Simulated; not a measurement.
Input file for the program:

Input:
```yaml
crystal:
  lattice:
    - [0.0, 2.04, 2.04]
    - [2.04, 0.0, 2.04]
    - [2.04, 2.04, 0.0]
  atoms:
    - { symbol: Au, position: [0.0, 0.0, 0.0] }
kpoints:
  mp_grid: { grid: [14, 14, 14] }
basis: { xc_grid: 2 }
hamiltonian:
  xc: pbe
  dispersion: d3bj
  pseudopotentials: { kind: paw }
scf:
  occupations: { method: gaussian, width: 0.1 }
relax:
  f_tol: 0.02
  max_steps: 150
  cell: {}
output: { eigenvalues: true }
```

Output (shortened):

```
Pseudopotential: Au, paw, valence charge 19
Functional definition: PBE
Crystal: 1 atoms, lattice volume = 16.979 Å³
Basis set: ecut = 420 eV, 331 PW (Γ), exchange–correlation on 40×40×40 points (8 copies of the dense FFT grid, shifted against one another)
Bands: 14, of which v1, the nominal top of the filled ones, is band 10 counted from 1 (9 counted from 0)
Symmetry: 48 space group operations
Space group: Fm-3m (ITA 225), of the structure as read, at distance tolerance 2.6e-5 Å
k-points: 104 of 2744
SCF iter   1: F=—  HF=-13149.966895 eV  |F-HF|=—  |Δ(HF+E_count)|=         —  Δρ=1.50e-3  dr2=5.30e-5  ethr=1.77e-3  ⟨swp⟩=4.8  Hψ=7326  notcnv=0
preconditioner: auto → none
SCF iter   2: F=—  HF=-13149.967264 eV  |F-HF|=—  |Δ(HF+E_count)|=   3.69e-4  Δρ=7.79e-4  dr2=1.40e-5  ethr=2.79e-7  ⟨swp⟩=2.2  Hψ=3308  notcnv=0
SCF iter   3: F=—  HF=-13149.967346 eV  |F-HF|=—  |Δ(HF+E_count)|=   8.28e-5  Δρ=2.14e-4  dr2=6.31e-6  ethr=7.39e-8  ⟨swp⟩=2.0  Hψ=1995  notcnv=0
iter 4 did not close the SCF: its close was put off for the readings that it lacked (scf_convergence_deferred on its scf_iter line)
SCF iter   4: F=-13149.967346 eV  HF=-13149.967346 eV  |F-HF|=4.50e-8  |Δ(HF+E_count)|=   4.19e-7  Δρ=2.54e-5  dr2=8.49e-8  ethr=3.32e-8  ⟨swp⟩=2.0  Hψ=1959  notcnv=0
iter 5 did not close the SCF: its close was put off for the readings that it lacked (scf_convergence_deferred on its scf_iter line)
SCF iter   5: F=-13149.967346 eV  HF=-13149.967346 eV  |F-HF|=1.65e-9  |Δ(HF+E_count)|=   1.22e-8  Δρ=6.00e-6  dr2=1.26e-9  ethr=4.47e-10  ⟨swp⟩=2.1  Hψ=2025  notcnv=0
SCF iter   6: F=-13149.967346 eV  HF=-13149.967346 eV  |F-HF|=2.55e-11  |Δ(HF+E_count)|=   1.85e-9  Δρ=4.33e-7  dr2=3.33e-11  ethr=6.65e-12  ⟨swp⟩=2.6  Hψ=4479  notcnv=0
SCF 1 converged in 6 iterations: F = -13149.967346 eV  dr2 = 3.33e-11
relax step   1: F+E_penalty+E_count = -13149.96734596 eV  Δ(F+E_penalty+E_count) = +0.000e0 eV  max|allowed force component| = 0.000e0 eV/Å  Δτ_max = 0.0000 Å  P = +2.794 GPa  Ω = 16.979 Å³  (6 SCF iters, dr2 threshold 1.00e-7 eV, accepted)
Crystal: 1 atoms, lattice volume = 17.763 Å³
iter 1 solved again at ethr=6.05e-6 eV; its pass at ethr=3.10e-3 eV (dr2=1.15e-3 eV) is discarded
SCF iter   1: F=—  HF=-13149.962707 eV  |F-HF|=—  |Δ(HF+E_count)|=         —  Δρ=2.87e-3  dr2=1.54e-3  ethr=6.05e-6  ⟨swp⟩=1.2  Hψ=9999  notcnv=0
preconditioner: auto → none
SCF iter   2: F=—  HF=-13149.962328 eV  |F-HF|=—  |Δ(HF+E_count)|=   3.78e-4  Δρ=1.31e-3  dr2=1.28e-4  ethr=6.05e-6  ⟨swp⟩=2.0  Hψ=1986  notcnv=0
SCF iter   3: F=—  HF=-13149.962290 eV  |F-HF|=—  |Δ(HF+E_count)|=   3.82e-5  Δρ=5.25e-4  dr2=2.38e-5  ethr=6.72e-7  ⟨swp⟩=2.9  Hψ=2490  notcnv=0
SCF iter   4: F=—  HF=-13149.962288 eV  |F-HF|=—  |Δ(HF+E_count)|=   2.11e-6  Δρ=1.54e-4  dr2=1.88e-6  ethr=1.25e-7  ⟨swp⟩=1.0  Hψ=1456  notcnv=0
SCF iter   5: F=-13149.962288 eV  HF=-13149.962288 eV  |F-HF|=3.06e-9  |Δ(HF+E_count)|=   1.06e-7  Δρ=2.16e-5  dr2=3.24e-8  ethr=5.26e-10  ⟨swp⟩=2.8  Hψ=5123  notcnv=0
SCF 2 converged in 5 iterations: F = -13149.962288 eV  dr2 = 3.24e-8
relax step   2: F+E_penalty+E_count = -13149.96228804 eV  Δ(F+E_penalty+E_count) = +5.058e-3 eV  max|allowed force component| = 0.000e0 eV/Å  Δτ_max = 0.0000 Å  P = -4.366 GPa  Ω = 17.763 Å³  energy of the carried Pulay correction = -2.816e-4 eV  (5 SCF …
Crystal: 1 atoms, lattice volume = 17.277 Å³
iter 1 solved again at ethr=3.52e-6 eV; its pass at ethr=3.10e-3 eV (dr2=6.68e-4 eV) is discarded
SCF iter   1: F=—  HF=-13149.969752 eV  |F-HF|=—  |Δ(HF+E_count)|=         —  Δρ=1.78e-3  dr2=5.71e-4  ethr=3.52e-6  ⟨swp⟩=1.8  Hψ=9989  notcnv=0
preconditioner: auto → none
SCF iter   2: F=—  HF=-13149.969608 eV  |F-HF|=—  |Δ(HF+E_count)|=   1.44e-4  Δρ=7.87e-4  dr2=4.36e-5  ethr=3.01e-6  ⟨swp⟩=2.0  Hψ=1963  notcnv=0
SCF iter   3: F=—  HF=-13149.969595 eV  |F-HF|=—  |Δ(HF+E_count)|=   1.37e-5  Δρ=3.15e-4  dr2=8.04e-6  ethr=2.29e-7  ⟨swp⟩=2.8  Hψ=2477  notcnv=0
SCF iter   4: F=—  HF=-13149.969590 eV  |F-HF|=—  |Δ(HF+E_count)|=   4.58e-6  Δρ=8.62e-5  dr2=5.50e-7  ethr=4.23e-8  ⟨swp⟩=1.0  Hψ=1456  notcnv=0
SCF iter   5: F=—  HF=-13149.969595 eV  |F-HF|=—  |Δ(HF+E_count)|=   4.30e-6  Δρ=1.11e-5  dr2=8.01e-9  ethr=2.89e-9  ⟨swp⟩=2.3  Hψ=1838  notcnv=0
SCF iter   6: F=—  HF=-13149.969595 eV  |F-HF|=—  |Δ(HF+E_count)|=   1.62e-9  Δρ=8.82e-7  dr2=5.18e-11  ethr=4.22e-11  ⟨swp⟩=2.0  Hψ=2400  notcnv=0
SCF iter   7: F=-13149.969595 eV  HF=-13149.969595 eV  |F-HF|=1.82e-12  |Δ(HF+E_count)|=  5.46e-12  Δρ=3.21e-8  dr2=1.20e-13  ethr=1.00e-12  ⟨swp⟩=5.0  Hψ=5270  notcnv=0
SCF 3 converged in 7 iterations: F = -13149.969595 eV  dr2 = 1.20e-13
relax step   3: F+E_penalty+E_count = -13149.96959454 eV  Δ(F+E_penalty+E_count) = -2.249e-3 eV  max|allowed force component| = 0.000e0 eV/Å  Δτ_max = 0.0000 Å  P = -0.195 GPa  Ω = 17.277 Å³  energy of the carried Pulay correction = -1.084e-4 eV  (7 SCF iters, accepted)
Crystal: 1 atoms, lattice volume = 17.256 Å³
iter 1 solved again at ethr=3.18e-9 eV; its pass at ethr=3.10e-3 eV (dr2=6.04e-7 eV) is discarded
SCF iter   1: F=—  HF=-13149.969615 eV  |F-HF|=—  |Δ(HF+E_count)|=         —  Δρ=7.56e-5  dr2=1.01e-6  ethr=3.18e-9  ⟨swp⟩=2.1  Hψ=9466  notcnv=0
preconditioner: auto → none
SCF iter   2: F=-13149.969615 eV  HF=-13149.969615 eV  |F-HF|=4.64e-8  |Δ(HF+E_count)|=   6.28e-7  Δρ=3.41e-5  dr2=8.06e-8  ethr=5.03e-10  ⟨swp⟩=3.0  Hψ=5387  notcnv=0
SCF 4 converged in 2 iterations: F = -13149.969615 eV  dr2 = 8.06e-8
relax step   4: F+E_penalty+E_count = -13149.96961458 eV  Δ(F+E_penalty+E_count) = -2.004e-5 eV  max|allowed force component| = 0.000e0 eV/Å  Δτ_max = 0.0000 Å  P = +0.002 GPa  Ω = 17.256 Å³  energy of the carried Pulay correction = -1.009e-4 eV  (2 SCF …
Crystal: 1 atoms, lattice volume = 17.256 Å³
iter 1 solved again at ethr=2.92e-9 eV; its pass at ethr=3.10e-3 eV (dr2=5.55e-7 eV) is discarded
SCF iter   1: F=—  HF=-13149.969655 eV  |F-HF|=—  |Δ(HF+E_count)|=         —  Δρ=3.12e-4  dr2=4.05e-7  ethr=2.92e-9  ⟨swp⟩=3.8  Hψ=12011  notcnv=0
preconditioner: auto → none
SCF iter   2: F=—  HF=-13149.969698 eV  |F-HF|=—  |Δ(HF+E_count)|=   4.30e-5  Δρ=1.56e-4  dr2=1.01e-7  ethr=2.13e-9  ⟨swp⟩=1.0  Hψ=1456  notcnv=0
SCF iter   3: F=—  HF=-13149.969712 eV  |F-HF|=—  |Δ(HF+E_count)|=   1.41e-5  Δρ=1.37e-5  dr2=1.98e-8  ethr=5.31e-10  ⟨swp⟩=2.2  Hψ=2068  notcnv=0
SCF iter   4: F=—  HF=-13149.969712 eV  |F-HF|=—  |Δ(HF+E_count)|=   3.03e-8  Δρ=7.46e-7  dr2=1.49e-11  ethr=1.04e-10  ⟨swp⟩=2.1  Hψ=1994  notcnv=0
SCF iter   5: F=-13149.969712 eV  HF=-13149.969712 eV  |F-HF|=9.09e-12  |Δ(HF+E_count)|=  1.95e-10  Δρ=1.70e-7  dr2=1.41e-12  ethr=1.00e-12  ⟨swp⟩=5.2  Hψ=5585  notcnv=0
SCF 5 converged in 5 iterations: F = -13149.969712 eV  dr2 = 1.41e-12
relax step   5: F+E_penalty+E_count = -13149.96971190 eV  Δ(F+E_penalty+E_count) = -9.732e-5 eV  max|allowed force component| = 0.000e0 eV/Å  Δτ_max = 0.0000 Å  P = -0.002 GPa  Ω = 17.256 Å³  stress off target by 2.01e-3 GPa  SCF on the basis re-selected at …
basis re-selected at this cell: Δ(F+E_penalty+E_count) = -9.732e-5 eV, ΔP = -0.004 GPa vs the last step
SCF converged after 5 iterations
Stability not checked: this state was not tested for a lower state beside it, because too few of the mixer's solves of this state at the end of the SCF gave a …
Free energy (F): -13149.969712 eV
Harris-Foulkes:  -13149.969712 eV  (|F-HF|=9.09e-12)
Internal energy: -13149.968555 eV  (E = F + TS)
E sigma→0 (E₀):  -13149.969133 eV
Entropy (-TS):   -0.001157 eV (-1.157 meV/atom)
Fermi energy:    20.245980 eV
--- Per-component energies (eV) ---
  E_band       = -212.222065
  E_kinetic    = 604.901680
  E_local      = -1722.698946  (includes V_loc(G=0)·N_el)
  E_nonlocal   = 74.275012
  E_hartree    = 734.080095
  E_xc         = -228.085022
  E_vxc        = -275.347394  (∫ρ·V_xc dr)
  E_paw        = -9706.720487  (= ΣΔE_a)
  E_vpaw       = -361.514115  (= ΣTr[D̂ρ^β])
  E_aug_tail   = 0.001470  (compensation charges beyond the density's cutoff)
  E_ewald      = -2905.065258
  E_disp       = -0.657099  (pairwise vdW)
  E_smearing   = -0.001157  (= −TS)
  E_closure    = 0.000000  (closes the sum)
  Σ components = -13149.969712   (vs F -13149.969712, Δ=0.00e0)
  [band-id]    e_kinetic+e_local+e_nonlocal+2·e_hartree+e_vxc+e_vpaw+e_augmentation_tail = -212.222102   (vs E_band -212.222065, Δ=-3.74e-5)
--- Forces (eV/Å), atoms counted from 1 ---
  atom   1  Au     0.00000000     0.00000000     0.00000000
  max |Σ_I F_I| component: 0.0 eV/Å
--- Stress (GPa, compression-positive) ---
       -0.002007       0.000000       0.000000
        0.000000      -0.002007       0.000000
        0.000000       0.000000      -0.002007
  P = ⅓ Tr σ = -0.0020 GPa (-0.020 kbar)
--- Band table (eV; the first three rows and the last of 104) ---
  k-point 0: bands = ["-85.1041", "-36.4595", "-36.4595", "-36.4595", "10.5632", "15.6733", "15.6733", "15.6733", "17.1609", "17.1609", "34.7879", "38.7163", "38.7163", "38.7163"]
  k-point 1: bands = ["-85.1036", "-36.4699", "-36.4611", "-36.4611", "10.7394", "15.6172", "15.7330", "15.7330", "17.1346", "17.1346", "34.9865", "37.6283", "38.9206", "38.9206"]
  k-point 2: bands = ["-85.1020", "-36.4991", "-36.4655", "-36.4655", "11.2432", "15.4937", "15.8711", "15.8711", "17.1013", "17.1013", "35.0494", "35.8990", "39.4686", "39.4686"]
  k-point 103: bands = ["-85.0894", "-36.6123", "-36.5861", "-36.5411", "14.3484", "14.8078", "15.6839", "17.1068", "18.6586", "25.0087", "25.6720", "27.4152", "29.6692", "41.9336"]
--- Relaxed structure (4 steps of the walk, 3 accepted, 1 SCFs on fresh bases) ---
  F+E_penalty+E_count = -13149.96971190 eV   max|allowed force component| = 0.000e0 eV/Å   (the final SCF, on the basis selected at the relaxed cell)
  cell:  # Å, volume = 17.2559 Å³
    - [0.0, 2.051017628393496, 2.051017628393496]
    - [2.051017628393496, 0.0, 2.051017628393496]
    - [2.051017628393496, 2.051017628393496, 0.0]
  atoms:
    - { symbol: Au, position: [0.0, 0.0, 0.0] }
```

Cost: very roughly 8 core-seconds on shared cores.

The cell was relaxed with PBE+D3(BJ) under the symmetry of its start. The pairwise dispersion correction was not fitted to metals. Spin–orbit coupling is left out wherever it is not named.

Potentials: the later of the program's two PAW sets.

The program is a plane-wave DFT code.
